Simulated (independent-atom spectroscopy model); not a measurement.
Calculated for a thin film: kinematic factor at the mean atomic weight, Rutherford cross section in the laboratory frame with L'Ecuyer screening, area = atoms × cross section. Energy loss, isotope splitting and nuclear resonances are left out, resolution is ideal, and atoms about as light as the ion give no peak. Conditions: 1 MeV ⁴He ions, scattering angle 120°.

Task: Every element of the compound shows at least one peak. Which elements are present, and in what ratio?

| energy (keV) | relative intensity |
| --- | --- |
| 464 | 23.0 |
| 590 | 45.2 |
| 815 | 100.0 |

In this model the signal per atom, relative to the largest, is 0.0768 for the peak at 464, 0.151 for the peak at 590, 1.00 for the peak at 815.

Result: Na₃NiO₃. Assignments: 464 O, 590 Na, 815 Ni. Intensity over signal per atom gives O 23.0/0.0768 ≈ 300, Na 45.2/0.151 ≈ 300, Ni 100.0/1.00 ≈ 100, in the ratio 3 : 3 : 1.
